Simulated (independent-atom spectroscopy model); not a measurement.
Model calculation of the angle-resolved photoelectron peak ratio of a uniform film on a substrate, with effective attenuation lengths from TPP-2M inelastic mean free paths (nominal band gaps) corrected for elastic scattering by the single-scattering albedo, Dirac-Hartree-Slater cross sections, magic-angle geometry in the dipole approximation. Angles are from the surface normal. Film CaF₂ (2.97 g/cm³) on Si (2.33 g/cm³), photon energy 1253.6 eV, peaks F 1s (film) and Si 2s (substrate).

Attenuation lengths: 1.60 nm for the film peak in the film, 2.82 nm for the substrate peak in the film and 2.33 nm in the substrate.

**Question.** The model is R = R∞·[1 − exp(−d/(L_f cos θ))]/exp(−d/(L_s cos θ)), with L_f and L_s the lengths of the film and substrate peaks in the film, and R∞ = 3.126 the ratio of the two bulk signals. How thick is the film?

```
emission angle (°)  film/substrate ratio
                 0                  1.89
                10                  1.93
                20                  2.03
                30                  2.21
                40                  2.53
                45                  2.76
                50                  3.07
                55                  3.50
```

**Answer.** d = 0.92 nm. At normal emission 1 − exp(−d/L_f) = 0.437 and exp(−d/L_s) = 0.722, which gives R ≈ 1.89.
